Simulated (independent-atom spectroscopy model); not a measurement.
Model calculation of the refractive index n = 1 − δ + i β from Henke atomic scattering factors, independent atoms; the tables cover 30 eV to 30 keV.

The intended calculation: Mg₇Mn₅O₁₂, density 4.217 g/cm³, photon energy 6403.8 eV.

**Question.** The run returned δ = 1.941e-02 and β = 3.438e-04. What was wrong with the input?

**Answer.** The density was typed in kg/m³, 1000 times too large, and δ and β scale with it. The sound input gives δ = 1.941e-05 and β = 3.438e-07. The typed input was:

```yaml
formula: Mg7Mn5O12
density: 4217   # g/cm3
photon_energy: 6403.8   # eV
```
